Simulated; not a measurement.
Bulk modulus and its pressure derivative give the pressure that a small compression needs; a soft, simple solid makes a sensitive pressure gauge, a stiff one a good anvil or seat.

MgO serves as the reference. Hydrostatic compression by 2 % of the volume (V₀/V = 1.0204), no change of phase.

Levels of theory: B₀, B₀′: r²SCAN, Birch–Murnaghan fit of energy against volume; volume per atom: r²SCAN, relaxed cell.

Runs started from generated or typed cells of the structure named: MgO. Whether these are the forms stable at ambient conditions was not checked: LaZn4 (Cmcm, oS20); SrGaSn (P6₃/mmc, hP12); LuNi4Sn (F-43m, cF24); LaZn5 (P6/mmm, hP6); TiFe (CsCl type); SrPt5 (P6/mmm, hP6); HfGeS (P4/nmm, tP6). Run without spin polarisation: LuNi4Sn (F-43m, cF24), TiFe (CsCl type). Spin–orbit coupling is left out unless named.

Definitions used: linear estimate = B₀ × compression; P = (B₀/B₀′)[(V₀/V)^B₀′ − 1]; modulus under load = B₀ + B₀′P; relative pressure = P/P_ref.

| crystal | B₀ (GPa) | B₀′ | V (Å³/atom) | linear estimate (GPa) | Murnaghan pressure (GPa) | modulus there (GPa) | pressure (relative) |
|---|---|---|---|---|---|---|---|
| LaZn4 (Cmcm, oS20) | 74.4 | 4.5 | 19.34 | 1.5 | 1.573 | 81.5 | 0.45 |
| SrGaSn (P6₃/mmc, hP12) | 40.5 | 4.0 | 28.44 | 0.81 | 0.8518 | 43.9 | 0.24 |
| LuNi4Sn (F-43m, cF24) | 158 | 4.7 | 13.85 | 3.2 | 3.347 | 174 | 0.95 |
| LaZn5 (P6/mmm, hP6) | 80.0 | 4.8 | 17.85 | 1.6 | 1.696 | 88.1 | 0.48 |
| MgO (rock salt), reference | 167 | 4.1 | 9.29 | 3.3 | 3.516 | 181 | 1.00 |
| TiFe (CsCl type) | 206 | 4.0 | 12.68 | 4.1 | 7.366 | 235 | 2.1 |
| SrPt5 (P6/mmm, hP6) | 172 | 5.3 | 18.68 | 3.4 | 3.666 | 191 | 1.04 |
| HfGeS (P4/nmm, tP6) | 133 | 4.3 | 17.37 | 2.7 | 2.806 | 145 | 0.80 |

Q: Check the column «Murnaghan pressure (GPa)» against the rules: one row is wrong, and what depends on it inherits the slip. Find and correct it.

A: The row of TiFe (CsCl type) shows 7.366. From its own inputs, P = (206/4.0) × (1.0204^4.0 − 1) = 4.333 GPa. Carried on: modulus there: 206 + 4.0 × 4.333 = 223 GPa; relative pressure: 4.333/3.516 = 1.23. The other rows agree with the rules.

With the correction: In order of relative pressure, highest first: TiFe (CsCl type) (1.23 ± 0.062), SrPt5 (P6/mmm, hP6) (1.04 ± 0.052) ≈ MgO (1.00 ± 0.050) ≈ LuNi4Sn (F-43m, cF24) (0.95 ± 0.048), HfGeS (P4/nmm, tP6) (0.80 ± 0.040), LaZn5 (P6/mmm, hP6) (0.48 ± 0.024) ≈ LaZn4 (Cmcm, oS20) (0.45 ± 0.022), SrGaSn (P6₃/mmc, hP12) (0.24 ± 0.012). The ± follows from allowances picked for this note (B₀ 5 %, B₀′ 0.4), carried to first order and added in quadrature, each row's own inputs moving alone; ≈ joins neighbours closer than their two ± added in quadrature.

B₀′ is the least certain number of such a fit, often by half a unit. Where several phases of a formula are at hand, those over 0.1 eV/atom above the lowest were not drawn (by r²SCAN where it compared them, else by the largest value; a layered or molecular lowest phase counts only with a dispersion term); other phases could lie lower still. Rows were sampled with a lean to familiar crystals, related or not, whatever their agreement with measurement; tables with many equal figures were not kept. Limits of the draw: no layered crystals, B₀′ of 2 to 8; no unfamiliar magnets, and cubic perovskites only if shown or known to be stable. As a rule kept out of such tables: 4f compounds, open-shell compounds run without a Hubbard term, cells found unstable in the tests at hand, cells close to a higher symmetry, and runs set to a pressure or over 12 % in volume from the crystal's fullest run.
